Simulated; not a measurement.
A short materials screen. At a bond pad, solder joint or contact a metal film reacts with Al. The energy released drives the reaction, and the change of volume leaves voids or stress.

NiAl serves as the reference. A metal film 100 nm thick converts fully to the phase named, taking solid Al as needed.

Levels of theory: volume per atom: r²SCAN, relaxed cell; metal volume, Al volume: r²SCAN, the element in its room-temperature structure; ΔH_f: r²SCAN, 0 K, against the elements in the same set-up, no fitted corrections.

Runs started from generated or typed cells of the structure named: NiAl; ScAl3. No claim is made that these are known or stable phases: TiAl3 (Cu3Au type). Over 15 meV/atom above the lowest phase of their formula at hand: TiAl3 (Cu3Au type) (22 meV/atom, r²SCAN). Magnetic states: Ni3Al ferromagnetic, as set for this run. Functionals of the SCAN family are commonly reported to give itinerant 3d magnets too large moments and volumes. Run without spin polarisation: NiAl, TiAl3, ScAl3. Spin–orbit coupling is left out unless named. ΔH_f counts from the lowest computed solid of each element: Al (Fm-3m), Ni (Fm-3m, ferromagnetic), Sc (P6_3/mmc), Ti (P6/mmm, the ω phase, which r²SCAN puts below the usual hcp one).

Definitions used: product = film × (1 + y) × V/V(metal); Al consumed = film × y × V(Al)/V(metal); volume change = (1 + y)V/(V(metal) + yV(Al)) − 1; energy per metal atom = ΔH_f × (1 + y).

```
crystal                      Al atoms per metal atom  V (Å³/atom)  V of the metal (Å³/atom)  V of Al (Å³/atom)  ΔH_f (eV/atom)  product thickness (nm)  Al consumed (nm)  volume change (%)  energy per metal atom (eV)
---------------------------  -----------------------  -----------  ------------------------  -----------------  --------------  ----------------------  ----------------  -----------------  --------------------------
TiAl3 (Cu3Au type)                             3.000        15.47                     17.31              15.90          −0.411              (withheld)        (withheld)         (withheld)                  (withheld)
Ni3Al (Cu3Au type)                             0.333        10.96                     10.52              15.90          −0.425              (withheld)        (withheld)         (withheld)                  (withheld)
NiAl (CsCl type), reference                    1.000        11.74                     10.52              15.90          −0.677                     223               151              −11.1                       −1.35
ScAl3 (Cu3Au type)                             3.000        17.05                     24.91              15.90          −0.493              (withheld)        (withheld)         (withheld)                  (withheld)
```

### Question
Complete the blanks.

### Answer

- Ni3Al: product thickness: 100 × (1 + 0.333) × 10.96/10.52 = 139 nm; Al consumed: 100 × 0.333 × 15.90/10.52 = 50.3 nm; volume change: 100 × ((1 + 0.333) × 10.96/(10.52 + 0.333 × 15.90) − 1) = −7.6 %; energy per metal atom: −0.425 × (1 + 0.333) = −0.57 eV.
- TiAl3 (Cu3Au type): product thickness: 100 × (1 + 3.000) × 15.47/17.31 = 357 nm; Al consumed: 100 × 3.000 × 15.90/17.31 = 276 nm; volume change: 100 × ((1 + 3.000) × 15.47/(17.31 + 3.000 × 15.90) − 1) = −4.8 %; energy per metal atom: −0.411 × (1 + 3.000) = −1.64 eV.
- ScAl3: product thickness: 100 × (1 + 3.000) × 17.05/24.91 = 274 nm; Al consumed: 100 × 3.000 × 15.90/24.91 = 191 nm; volume change: 100 × ((1 + 3.000) × 17.05/(24.91 + 3.000 × 15.90) − 1) = −6.1 %; energy per metal atom: −0.493 × (1 + 3.000) = −1.97 eV.

In order of volume change, least shrinkage first: TiAl3 (Cu3Au type) (−4.8 ± 1.0) ≈ ScAl3 (−6.1 ± 1.0), Ni3Al (−7.6 ± 1.1), NiAl (−11.1 ± 1.0). The ± follows from allowances picked for this note (volume per atom 1 %, metal volume 1 %, 0.3 % on the figure itself), carried to first order and added in quadrature; ≈ joins neighbours closer than their two ± added in quadrature. At the edge of that rule, so that a last digit could turn the call: Ni3Al and ScAl3.

With Al in excess the reaction goes on to the richest stable phase, which need not be among the rows; which phase grows first, and how fast, is kinetic. Phases over 50 meV/atom above the lowest one at hand were not drawn (by r²SCAN where it compared them, else by the largest value; a layered or molecular lowest phase counts only with a dispersion term); other phases could lie lower still. Rows were sampled with a lean to familiar crystals, related or not, whatever their agreement with measurement; tables with many equal figures were not kept. Limits of the draw: ΔH_f under −0.02 eV/atom; for ΔH_f, runs without a dispersion term and no Mn. As a rule kept out of such tables: 4f compounds, open-shell compounds run without a Hubbard term, cells found unstable in the tests at hand, cells close to a higher symmetry, and runs set to a pressure or over 12 % in volume from the crystal's fullest run.
